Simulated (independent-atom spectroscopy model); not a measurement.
## X-ray reflectivity of LiF / V / Ag / SrTiO₃

Model calculation of the specular X-ray reflectivity by Parratt recursion with Névot-Croce roughness and Henke factors; no beam divergence or background; θ is the grazing angle of incidence, not 2θ. Photon energy 10000 eV; layers from the top.

```csv
layer,density (g/cm³),thickness (nm),roughness of its top (nm)
LiF,2.58,21.4,0.48
V,5.83,1.62,0.54
Ag,10.15,24.7,0.54
SrTiO₃,5.12,substrate,0.58
```

(θ (°), log₁₀ R): (0.070, 0.00), (0.090, 0.00), (0.110, 0.00), (0.130, 0.00), (0.150, 0.00), (0.170, -0.01), (0.190, -0.01), (0.210, -0.05), (0.230, -0.09), (0.250, -0.06), (0.270, -0.07), (0.290, -0.10), (0.310, -0.16), (0.330, -0.23), (0.350, -0.36), (0.370, -0.85), (0.390, -0.89), (0.410, -1.09), (0.430, -1.84), (0.450, -2.67), (0.470, -1.82), (0.490, -1.50), (0.510, -1.64), (0.530, -2.28), (0.550, -2.63), (0.570, -2.37), (0.590, -2.42), (0.610, -2.33), (0.630, -2.39), (0.650, -2.94), (0.670, -2.99), (0.690, -2.58), (0.710, -2.69), (0.730, -3.13), (0.750, -3.22), (0.770, -3.38), (0.790, -4.41), (0.810, -3.26), (0.830, -2.96), (0.850, -3.19), (0.870, -4.02), (0.890, -3.93), (0.910, -3.89), (0.930, -5.88), (0.950, -3.79), (0.970, -3.44), (0.990, -3.69), (1.010, -4.85), (1.030, -4.19), (1.050, -4.00)

The reflectivity stays below one half from 0.35° on. Away from its ends the grid shows 9 minima deeper than 0.02 in log₁₀ R, and log₁₀ R is -4.0 at 1.05°. Above the critical angle this step would barely resolve the fastest fringes.
